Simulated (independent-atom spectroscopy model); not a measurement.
Pr₅Bi₃: electron backscattering and penetration

Material: Pr₅Bi₃, density 8.351 g/cm³ (from a DFT-relaxed cell). Monte Carlo simulation with 6000 electron tracks, free-atom Dirac elastic cross sections and the Joy-Luo stopping power; no straggling, secondaries or channelling.

Beam tilt 30° from the normal.

```tsv
beam (keV)	backscatter coefficient	mean exit energy / beam energy	depth holding 99 % of tracks (nm)	median deposition depth (nm)	radius holding 90 % of exits (nm)
2	0.47	0.73	45	11	20
3	0.47	0.74	72	19	35
30	0.52	0.79	2200	600	1200
```

Run: 0.91 s of CPU time on 1 thread of Intel(R) Xeon(R) Processor @ 2.60GHz (shared host), peak memory 0.87 GiB.
